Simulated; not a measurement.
Energy against volume for hypothetical B (space group Cmce)

hypothetical B (space group Cmce)

```xyz
4
Lattice="1.4690 -2.6622 0.0000 1.4690 2.6622 0.0000 0.0000 0.0000 3.2639" Properties=species:S:1:pos:R:3 pbc="T T T"
B      1.4690     0.8303     1.9262
B      1.4690    -0.8303     1.3377
B      1.4690    -1.8319     2.9696
B      1.4690     1.8319     0.2943
```

E(V) scan at fixed shape, V₀ the volume above. The atoms relax within the cell's symmetry.

Calculation: PBE (plane waves to 420 eV, PAW, scalar-relativistic). k mesh 13×13×10 (Γ-centred), Fermi-Dirac smearing 0.05 eV. The energy includes the smearing's −TS. Stress and pressure are positive under compression. With the shape held, the modulus is that of even scaling; a crystal free to change shape is softer. B was placed on the given prototype; in this space group it isn't among the measured cells at hand, so it is a hypothetical phase, unless it forms under other conditions; the measured ambient cells at hand have space group No. 166. B was relaxed with its symmetry unable to fall. The zero of ΔE is the relaxed starting cell.

```tsv
V (Å³/cell)	ΔE (meV/atom)	P (GPa)
24.00	21	18.1
24.38	11	13.1
24.76	5	8.4
25.15	1	4.1
25.53	0	0.0
25.91	1	-3.8
26.29	5	-7.4
26.68	10	-10.7
27.06	17	-13.8
```

Summary:

```
Item                                                                         Result
---------------------------------------------------------------------  ------------
Pressure at the smallest volume                                            18.1 GPa
Energy cost of the largest compression                                  21 meV/atom
Energy cost of the largest expansion                                    17 meV/atom
Bulk modulus at fixed cell shape B₀ (third-order Birch-Murnaghan fit)       263 GPa
Pressure derivative B₀′ (fit)                                                   3.5
Equilibrium volume of the fit                                          6.38 Å³/atom
Pressure for 5 % compression (fit)                                         14.8 GPa
```

(A scan under strain: stresses follow from slopes of the energy per volume, elastic moduli from its curvatures.)
